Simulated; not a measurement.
# CeSiIr, relaxation

The input file (plane waves):

```yaml
crystal:
  lattice:
    - [4.225978, 0.0, 0.0]
    - [0.0, 4.225978, 0.0]
    - [0.0, 0.0, 7.054813]
  atoms:
    - { symbol: Ce, position: [0.25, 0.25, 0.679] }
    - { symbol: Ce, position: [0.75, 0.75, 0.321] }
    - { symbol: Si, position: [0.25, 0.25, 0.175] }
    - { symbol: Si, position: [0.75, 0.75, 0.825] }
    - { symbol: Ir, position: [0.75, 0.25, 0.0] }
    - { symbol: Ir, position: [0.25, 0.75, 0.0] }
kpoints:
  mp_grid: { grid: [6, 6, 4], shift: [0, 0, 0] }
magnetization:
  spin_polarized: false
scf:
  occupations: { method: fermi_dirac }
  lower_state_search: "off"
hamiltonian:
  pseudopotentials: { kind: paw }
  xc: r2scan
basis:
  ecutwfc: 500
  fft_grid_basis: typed
relax:
  max_steps: 60
  f_tol: 0.03
output:
  forces: true
  stress: true
  eigenvalues: true
  bader: true
  populations: true
  elf: true
  write_potential: true
  volumetric_format: npy
  dos:
    e_range: [-12, 8]
    de: 0.05
    projected: { site_lists: { Ce: [Ce], Ir: [Ir], Si: [Si] } }
  write_density: true
checkpoint:
  read: saved_state
```

Launch command:

```bash
dft run input.yaml --threads 2 --pin off --max-ram 3584MiB --backend cpu --events-out ev --progress --plain --runs-dir out
```

Origin of the cell: a known structure type with other elements, at an estimated volume, so it need not be a known compound.

The smearing width isn't typed, so it takes its default of 0.1 eV.

The saved state is a converged single point of the same cell.

Steps:

```tsv
step	ΔF (meV/atom)	max force component (eV/Å)	SCF iterations	step was
1	0.0	1.246	20	accepted
2	-12.2	0.720	9	accepted
3	-24.6	0.125	8	accepted
4	-25.2	0.006	8	accepted
5	-25.2	0.006	4	accepted
```

The starting structure.

Space group P4/nmm (No. 129); the run's cell has a = 4.226 Å, b = 4.226 Å, c = 7.055 Å, α = 90.00°, β = 90.00°, γ = 90.00°. Shortest distances: Ir–Si 2.45 Å, Ir–Ir 2.99 Å, Ce–Ir 3.10 Å, Ce–Si 3.16 Å.

The relaxed structure.

Space group P4/nmm (No. 129); the run's cell has a = 4.226 Å, b = 4.226 Å, c = 7.055 Å, α = 90.00°, β = 90.00°, γ = 90.00°. Shortest distances: Ir–Si 2.50 Å, Ir–Ir 2.99 Å, Ce–Ir 3.13 Å, Ce–Si 3.14 Å.

```xyz
6
Lattice="4.2260 0.0000 0.0000 0.0000 4.2260 0.0000 0.0000 0.0000 7.0548" Properties=species:S:1:pos:R:3 pbc="T T T"
Ce    1.0565    1.0565    4.7486
Ce    3.1695    3.1695    2.3062
Si    1.0565    1.0565    1.3382
Si    3.1695    3.1695    5.7167
Ir    3.1695    1.0565    0.0000
Ir    1.0565    3.1695    0.0000
```

- Free energy lowered by: 25.2 meV/atom
- Final pressure: -7.06 GPa
- Relaxation steps listed: 5
- Gap on the mesh: none (metal)

Caveats: f shells without a U or exact exchange are poorly placed; no spin polarisation, so a magnetic state may lie lower; no spin-orbit coupling, though heavy elements are present; the SCF threshold is looser than advised for a stress; the relaxation held the start's symmetry, so the end may be a saddle point.

Time: 4 min on 2 threads of Arm Neoverse N1 (shared host), peak memory 0.83 GiB, from a saved density.
